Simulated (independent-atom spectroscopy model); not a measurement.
# Angle-resolved photoemission from 1 nm NiO on GaN

Simulated: angle-resolved photoelectron peak ratio of a uniform film on a substrate, with effective attenuation lengths from TPP-2M inelastic mean free paths (nominal band gaps) corrected for elastic scattering by the single-scattering albedo, Dirac-Hartree-Slater cross sections, magic-angle geometry in the dipole approximation. Angles are from the surface normal. Film NiO (6.42 g/cm³) on GaN (6.15 g/cm³), photon energy 1486.7 eV, peaks Ni 2p3/2 (film) and Ga 2p3/2 (substrate).

Attenuation lengths: 1.03 nm for the film peak in the film, 0.676 nm for the substrate peak in the film and 0.707 nm in the substrate.

The ratio is R = R∞·[1 − exp(−d/(L_f cos θ))]/exp(−d/(L_s cos θ)), with L_f and L_s the first two lengths and R∞ = 1.136 the ratio of the bulk signals, which holds the third.

| emission angle (°) | film/substrate ratio |
| --- | --- |
| 0 | 3.09 |
| 10 | 3.19 |
| 20 | 3.52 |
| 30 | 4.22 |
| 40 | 5.62 |
| 45 | 6.86 |
| 50 | 8.82 |
| 55 | 12.2 |
